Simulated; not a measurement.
InP (wurtzite)

```xyz
4
Lattice="4.1690 0.0000 0.0000 -2.0845 3.6104 0.0000 0.0000 0.0000 6.8456" Properties=species:S:1:pos:R:3 pbc="T T T"
In     2.0845     1.2035     6.8446
In     0.0000     2.4070     3.4218
P      2.0845     1.2035     4.2808
P      0.0000     2.4070     0.8581
```

The slice is a (1 -1 0 0) plane (indices of the conventional cell) through the point (0.333, 0.667, 0.125) (fractional), spanned by u = [110] and v = [001] in vectors of this cell: u (4.17 Å) and v (6.85 Å, at 90° to u). It covers one period; positions are fractions (u, v).

Calculation: r2SCAN (plane waves to 500 eV, PAW, scalar-relativistic). k mesh 9×9×5. Near the nuclei the fields are pseudised (PAW); where an atom keeps semicore shells as valence, they peak there. InP was placed on the wurtzite prototype; this phase is known from nanowires, while bulk InP at ambient conditions is zinc blende (space group No. 216). InP was relaxed with its symmetry unable to fall.

**Question.** Around which element is the density of the highest valence band (whole band, smooth part) largest on this plane?

**Answer.** P. Mean over a disc round each atom, of radius 0.45 times the shortest bond: P 0.068, In 0.009 e/Å³.

**Question.** What is the valence density on the shortest In–P line in this plane (2.56 Å), at its minimum between the atoms?

**Answer.** 0.43 e/Å³.

**Question.** Predict the map of the density of the highest valence band (whole band, smooth part) on the slice.

**Answer.** 
```
|..--##@@##++--::..    ..::--++##@@##--|
|++**%%@@##==--::..    ..::--==##@@%%**|
|####%%##++==::....    ....::==++##%%##|
|******++==--::....    ....::--==++****|
|====----::::....        ....::::----==|
|::::::........            ........::::|
|........                        ......|
|                                      |
|                                      |
|                                      |
|                  ....                |
|              ............            |
|          ....................        |
|        ......::::::::::::......      |
|............::::::----::::::..........|
|..........::::::--------::::::........|
|        ..::::------------::::..      |
|        ..::::::--------::::::..      |
|          ..::::::::::::::::..        |
|          ....................        |
|        ........................      |
|        ....                ....      |
|                                      |
|  ........                    ........|
|::::::....                    ....::::|
|====--::....                ....::--==|
|##**++--::..                ..::--++**|
|@@%%##++--::..            ..::--++##%%|
|@@@@%%**==::..            ..::==**%%@@|
|**##%%##++--::..        ..::--++##%%##|
|::--**%%**==::....    ....::==**%%**--|
|  ::**%%##++--....    ....--++##%%**::|
```
Scale: ten equal steps from 0.000 (start of ' ') to 0.104 (end of '@'), in the order ' .:-=+*#%@'. Values: density of the highest valence band (whole band, smooth part) in e/Å³. The map has 19 points along u (two characters each, u = 0 at the left) and 32 along v (v = 0 in the bottom row).
